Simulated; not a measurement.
**HfO2: tetragonal deformation path**

Level of theory: DFT LDA, scalar-relativistic, plane waves, PAW. Cutoff 420 eV, Γ-centred 6×6×8 k-points, Gaussian smearing of 0.05 eV. Spin–orbit coupling is left out, which can shift energies with elements as heavy as these. No spin polarisation. Energies are free energies at this smearing, counted from the undisturbed cell; pressure is positive in compression.

The undisturbed cell (relaxed at this level; this rutile-type form isn't the usual structure):

```
CELL_PARAMETERS angstrom
4.78890 0.00000 0.00000
0.00000 4.78890 0.00000
0.00000 0.00000 3.18582
ATOMIC_POSITIONS crystal
Hf 0.00000 0.00000 0.00000
Hf 0.50000 0.50000 0.50000
O 0.19511 0.80489 0.50000
O 0.30489 0.30489 0.00000
O 0.69511 0.69511 0.00000
O 0.80489 0.19511 0.50000
```

At fixed volume and fractional coordinates, lengths along (0.000, 0.000, 1.000) are scaled against those across it; ρ is that ratio over its starting value.

| ρ | ΔE (meV/atom) | pressure (GPa) |
| --- | --- | --- |
| 0.800 | 429.8 | 16.9 |
| 0.850 | 223.1 | 11.1 |
| 0.920 | 56.8 | 4.8 |
| 0.960 | 13.3 | 2.1 |
| 1.000 | 0.0 | 0.0 |
| 1.050 | 18.2 | -1.7 |
| 1.100 | 68.1 | -2.6 |
| 1.200 | 240.1 | -1.8 |
| 1.300 | 483.1 | 1.9 |

Cost: 9 runs of about 1.1 core-minutes in all, on Oxide Virtual Turin-like Processor (Zen 5) (shared hosts).